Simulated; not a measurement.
K₂S₃:
```
K2S3
1.0
    3.58202    -4.99968     0.00000
    3.58202     4.99968     0.00000
    0.00000     0.00000     7.28679
K S
4 6
Cartesian
  3.58202   0.81093   4.79546
  3.58202  -0.81093   1.15207
  3.58202  -3.97774   2.81308
  3.58202   3.97774   6.45648
  1.67256  -1.60664   3.66765
  5.49148   1.60664   0.02426
  5.49148  -1.60664   3.66765
  1.67256   1.60664   0.02426
  3.58202  -2.96275   6.12007
  3.58202   2.96275   2.47667
```

Relaxed with PBEsol.

Problem. Give charges and volumes of the independent atoms from Bader basins, with the unnamed program at the PBEsol level (PAW).

Solution. 

```csv
atom,Bader charge (e),Bader volume (Å³)
K1,+0.79,21.7
K3,+0.78,20.5
S5,-0.69,31.5
S9,-0.20,25.3
```

Space group Cmc2_1. The first step of the workflow began from a Materials Project structure, measured or hypothetical; the Crystallography Open Database files this formula in space group No. 36, but the cells were not matched. Its standing as an ambient phase is unchecked. The PBEsol relaxation kept the symmetry of its start; whether a distortion lowers the energy is not shown.

Potentials: the later of the program's two PAW sets.
